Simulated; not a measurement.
Cs₂RuC₂NCl₃O₅: gradients before and after relaxing the atoms

Start: a measured structure from the Crystallography Open Database (COD), taken as it stands.

Space group P-1 (No. 2); a = 6.8497, b = 7.2981, c = 12.7495 Å, α = 87.54°, β = 80.05°, γ = 67.76°.

```csv
site,Wyckoff,site symmetry,x,y,z
Cs1,2i,1,0.3170,0.8486,0.0868
Cs3,2i,1,0.5674,0.6685,0.6460
Ru,2i,1,0.1945,0.3058,0.7067
C7,2i,1,0.8814,0.5795,0.8588
C9,2i,1,0.0999,0.5800,0.8748
N,2i,1,0.1191,0.1713,0.6224
Cl13,2i,1,0.2535,0.0458,0.8282
Cl15,2i,1,0.5584,0.1771,0.6273
Cl17,2i,1,0.1244,0.5904,0.6000
O19,2i,1,0.0686,0.0775,0.5729
O21,2i,1,0.8945,0.4440,0.7921
O23,2i,1,0.2651,0.4592,0.8128
O25,2i,1,0.1070,0.6880,0.9428
O27,2i,1,0.7139,0.6972,0.9057
```

One atom of each set is listed.

Level of theory: DFT, PBE, plane waves and PAW, scalar-relativistic, 420 eV cutoff, Γ-centred 6×5×3 k-points, Fermi–Dirac smearing 0.05 eV.

The largest force at the start is 2.9 eV/Å. Relaxing the ions at fixed cell moves them by 0.112 Å at most (atom 20, O) and 0.049 Å rms.

| site | moved (Å) | first shell before | first shell after | V_zz before (10²¹ V/m²) | η before |
| --- | --- | --- | --- | --- | --- |
| Cs1 | 0.051 | 6 O at 3.03–3.58 Å, 4 Cl at 3.57–3.87 Å; also 5 C at 3.85–4.17 Å, 1 O at 4.06 Å, 1 Cs at 4.23 Å | 6 O at 3.03–3.50 Å, 4 Cl at 3.57–3.84 Å; also 1 Cs at 4.26 Å | -4.83 | 0.19 |
| Cs3 | 0.055 | 4 O at 3.09–3.82 Å, 7 Cl at 3.44–3.76 Å; also 2 C at 3.64–4.17 Å, 2 O at 4.25–4.39 Å | 4 O at 3.11–3.76 Å, 7 Cl at 3.44–3.72 Å; also 2 C at 3.67–4.21 Å, 1 O at 4.31 Å | 3.10 | 0.75 |
| Ru | 0.019 | 1 N at 1.75 Å, 2 O at 2.02–2.04 Å; also 3 Cl at 2.35–2.37 Å | 1 N at 1.73 Å, 2 O at 2.03–2.07 Å; also 3 Cl at 2.37–2.39 Å | 5.78 | 0.31 |
| C7 | 0.023 | 2 O at 1.21–1.30 Å, 1 C at 1.55 Å | 2 O at 1.23–1.30 Å, 1 C at 1.55 Å | 3.00 | 0.70 |
| C9 | 0.039 | 2 O at 1.22–1.30 Å, 1 C at 1.55 Å | 2 O at 1.22–1.31 Å, 1 C at 1.55 Å | 2.99 | 0.69 |
| N | 0.024 | 1 O at 1.13 Å, 1 Ru at 1.75 Å, angle 176° | 1 O at 1.16 Å, 1 Ru at 1.73 Å, angle 173° | -2.52 | 0.10 |
| Cl13 | 0.041 | 1 Ru at 2.35 Å; also 1 N at 2.93 Å | 1 Ru at 2.38 Å; also 1 N at 2.93 Å | 20.6 | 0.08 |
| Cl15 | 0.039 | 1 Ru at 2.36 Å | 1 Ru at 2.37 Å | 18.99 | 0.11 |
| Cl17 | 0.031 | 1 Ru at 2.37 Å | 1 Ru at 2.39 Å | 18.99 | 0.00 |
| O19 | 0.112 | 1 N at 1.13 Å | 1 N at 1.16 Å | 6.84 | 0.07 |
| O25 | 0.067 | 1 C at 1.22 Å | 1 C at 1.22 Å | -14.10 | 0.01 |

Question: What are V_zz and η after the relaxation?

Answer: 

| site | V_zz after | η after | change of V_zz |
| --- | --- | --- | --- |
| Cs1 | -4.80 | 0.28 | +0.03 |
| Cs3 | 3.17 | 0.66 | +0.07 |
| Ru | 4.92 | 0.27 | -0.86 |
| C7 | 2.93 | 0.69 | -0.07 |
| C9 | 2.92 | 0.71 | -0.07 |
| N | -1.96 | 0.16 | +0.56 |
| Cl13 | 21.2 | 0.07 | +0.57 |
| Cl15 | 19.57 | 0.11 | +0.58 |
| Cl17 | 19.48 | 0.01 | +0.49 |
| O19 | 8.57 | 0.07 | +1.73 |
| O25 | -14.24 | 0.02 | -0.14 |

The largest change of V_zz is on O19, from 6.84 to 8.57. In per cent, |V_zz| changes by -1 to +2 on Cs, -15 on Ru, -2 on C, -22 on N, +3 on Cl, +1 to +25 on O (all sites that start above 0.5). The table leaves out 3 of the 14 sites, with |V_zz| up to 13.76; their tensors move by 0.61 at most along any direction. The statements above cover all sites.

Without spin–orbit coupling (the program notes it for Cs and Ru) the gradients can shift by some per cent, and by up to a factor of two, as the program warns. With these PAW files V_zz is typically within 2 to 3 % of all-electron values, but misses above 10 % occur on Ru.

Timing: of two timed runs behind this (inputs of 28 atoms), the shorter took 3 min of wall time and the longer 16 min, on 4 threads of Arm Neoverse N1. Launch command: `dft run input.yaml --threads 4 --pin off --max-ram 8192MiB --backend cpu --events-out ev --progress --plain --runs-dir out`. The hosts were shared with other jobs. The program was a development build.
